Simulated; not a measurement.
## Does relaxation matter for the field gradients of CdSe with Na replacing Cd?

Start: a supercell of CdSe (wurtzite type, P6_3mc) built from a structure deposited in the COD (the entry's cell lengths or inner coordinates differ somewhat from later room-temperature determinations), with all atoms left at the host's positions.

Space group P3m1 (No. 156); a = 8.6000, c = 14.0400 Å, γ = 120.00°.

```
site  Wyckoff  site symmetry       x       y       z
  Na       1a            3m.  0.0000  0.0000  0.0000
 Cd2       1a            3m.  0.0000  0.0000  0.5000
 Cd3       3d            .m.  0.0000  0.5000  0.0000
 Cd4       3d            .m.  0.0000  0.5000  0.5000
 Cd9       3d            .m.  0.1667  0.8333  0.2500
Cd10       3d            .m.  0.1667  0.8333  0.7500
Cd15       1c            3m.  0.6667  0.3333  0.2500
Cd16       1c            3m.  0.6667  0.3333  0.7500
Se17       1a            3m.  0.0000  0.0000  0.1925
Se18       1a            3m.  0.0000  0.0000  0.6925
Se19       3d            .m.  0.0000  0.5000  0.1925
Se20       3d            .m.  0.0000  0.5000  0.6925
Se25       3d            .m.  0.1667  0.8333  0.4425
Se26       3d            .m.  0.1667  0.8333  0.9425
Se31       1c            3m.  0.6667  0.3333  0.4425
Se32       1c            3m.  0.6667  0.3333  0.9425
```

One atom of each set is listed.

All values are calculated (DFT, PBE, plane waves and PAW, scalar-relativistic, collinear spin, 420 eV cutoff, Γ-centred 3×3×2 k-points, Fermi–Dirac smearing 0.01 eV), not measured. Start moments as typed (μB): 1 on each Na, none on the rest.

The largest force at the start is 0.61 eV/Å. Relaxing the ions at fixed cell moves them by 0.158 Å at most (atom 1, Na) and 0.073 Å rms.

| site | moved (Å) | first shell before | first shell after | V_zz before (10²¹ V/m²) | η before |
| --- | --- | --- | --- | --- | --- |
| Na | 0.158 | 4 Se at 2.61–2.70 Å | 4 Se at 2.68–2.70 Å | 0.24 | 0.00 |
| Cd2 | 0.011 | 4 Se at 2.61–2.70 Å | 4 Se at 2.63–2.64 Å | 2.76 | 0.00 |
| Cd3 | 0.071 | 4 Se at 2.61–2.70 Å | 4 Se at 2.60–2.66 Å | 3.37 | 0.04 |
| Cd4 | 0.056 | 4 Se at 2.61–2.70 Å | 4 Se at 2.62–2.63 Å | 2.83 | 0.02 |
| Cd9 | 0.072 | 4 Se at 2.61–2.70 Å | 4 Se at 2.59–2.64 Å | 3.30 | 0.47 |
| Cd10 | 0.028 | 4 Se at 2.61–2.70 Å | 4 Se at 2.60–2.65 Å | 1.64 | 0.11 |
| Cd16 | 0.120 | 4 Se at 2.61–2.70 Å | 4 Se at 2.62–2.64 Å | 2.79 | 0.00 |
| Se17 | 0.132 | 3 Cd at 2.61 Å, 1 Na at 2.70 Å | 3 Cd at 2.59 Å, 1 Na at 2.68 Å | -17.90 | 0.00 |
| Se19 | 0.072 | 4 Cd at 2.61–2.70 Å | 4 Cd at 2.63–2.66 Å | -2.70 | 0.20 |
| Se20 | 0.047 | 4 Cd at 2.61–2.70 Å | 4 Cd at 2.62–2.64 Å | -2.27 | 0.17 |
| Se26 | 0.084 | 3 Cd at 2.61–2.70 Å, 1 Na at 2.61 Å | 3 Cd at 2.60 Å, 1 Na at 2.70 Å | -13.21 | 0.33 |

(1) How do the gradients change?

## Answers

(1) 

```
site  V_zz after  η after  change of V_zz
  Na       -0.42     0.00           -0.66
 Cd2        0.32     0.00           -2.44
 Cd3        3.41     0.34           +0.04
 Cd4       -0.74     0.44           -3.57
 Cd9       -2.00     0.77               –
Cd10       -2.21     0.31           -3.85
Cd16       -1.95     0.00           -4.74
Se17      -19.67     0.00           -1.77
Se19       -1.57     0.82           +1.13
Se20       -0.90     0.17           +1.37
Se26      -13.56     0.14           -0.35
```

The largest change of V_zz along a kept axis is on Cd16, from 2.79 to -1.95. In per cent, |V_zz| changes by -88 to +1 on Cd, -60 to +10 on Se (all sites that start above 2, bar those whose gradient vanishes or changes sign or whose main axis turns by over 40°). Where |V_zz| stays above 0.1 and the axes keep their order, η moves most on Se19, from 0.20 to 0.82. On Cd3 V_xx and V_yy change places (or their axes turn by over 50°), so the two values of η hide a larger change. V_zz changes sign on Cd4 (axis turned by 35°), Cd16 (same axis), Cd10 (axis turned by 13°), Na (same axis). On Cd9 the largest principal value lies along another axis in the second run, so the two V_zz can't be compared directly. The table leaves out 5 of the 16 sites, with |V_zz| up to 3.06; their tensors move by 1.57 at most along any direction. The statements above cover all sites. The electronic state changes along with the positions (absolute moment from 0.3 to 0.0 μB), so the changes aren't those of geometry alone. The host's own positions weren't relaxed first, so part of the change far from the defect can be the host's relaxation.

The defect repeats with the cell of 32 atoms, so it feels its images: sites between two images don't show the values beside a lone defect, and zeros or small values of η there can come from the images' arrangement. Cd and Se carry a gradient in the pure host already, so the values there aren't the defect's effect alone. The defect cell has no gap above 0.1 eV on its mesh, so the values can hang on the smearing and the k-mesh. Without spin–orbit coupling (the program notes it for Cd) the gradients can shift by some per cent, and by up to a factor of two as the program warns.
Before: The run lost most of its start moments on Na; a state with other moments may lie lower. The neighbours have not yet relaxed around the defect (largest force 0.61 eV/Å), and relaxing can change the values around it severalfold.
After: The relaxation keeps the site symmetry 3m of the start, so the impurity can move only along its axis; a distortion that would localise the partly filled state isn't explored. The start moments die out, and the run ends without spin.

Cost: of two timed runs behind this (inputs of 32 atoms), the shorter took 7.9 min of wall time and the longer 24 min, on 4 threads of Arm Neoverse V1. Launch command: `dft run input.yaml --threads 4 --pin off --max-ram 10240MiB --backend cpu --events-out ev --progress --plain --runs-dir out`. The machines were shared, so the times are rough. The program was a development build.
